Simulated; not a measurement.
LiNbO3 in space group R3c (No. 161; Li on 6a, Nb on 6a, O on 18b) under volume change, PBE (plane waves, PAW), shape and atoms relaxed at each volume.

| V (Å³/atom) | E − E(relaxed) (meV/atom) | P (GPa) | gap on the k-mesh (eV) |
|---|---|---|---|
| 9.917 | 34.5 | 12.34 | 3.63 |
| 10.244 | 14.4 | 7.53 | 3.60 |
| 10.571 | … | … | … |
| 10.898 | 0.0 | 0.00 | 3.56 |
| 11.225 | 2.9 | -2.74 | 3.54 |
| 11.552 | … | … | … |
| 11.879 | 22.2 | -6.26 | 3.51 |

Task: Fill in the missing entries.

Result: 
- 11.552, E − E(relaxed) (meV/atom): 10.8
- 11.552, P (GPa): -4.84
- 11.552, gap on the k-mesh (eV): 3.53
- 10.571, E − E(relaxed) (meV/atom): 3.4
- 10.571, P (GPa): 3.41
- 10.571, gap on the k-mesh (eV): 3.58

Task: What does a third-order Birch–Murnaghan fit give for V₀, B₀ and B′?

Result: V₀ = 10.90 Å³/atom, B₀ = 97.9 GPa, B′ = 6.3.

Task: How does the gap respond to pressure near equilibrium?

Result: dE_g/d ln V ≈ -0.7 eV, so dE_g/dP = −(dE_g/d ln V)/B₀ ≈ 6.7 meV/GPa (for the gap sampled on this mesh).

The PBE relaxation kept the symmetry of its start. The run is not spin-polarised. Scalar-relativistic: spin–orbit coupling is off unless named, which matters more the heavier the elements.

Potentials: the earlier of the program's two PAW sets.
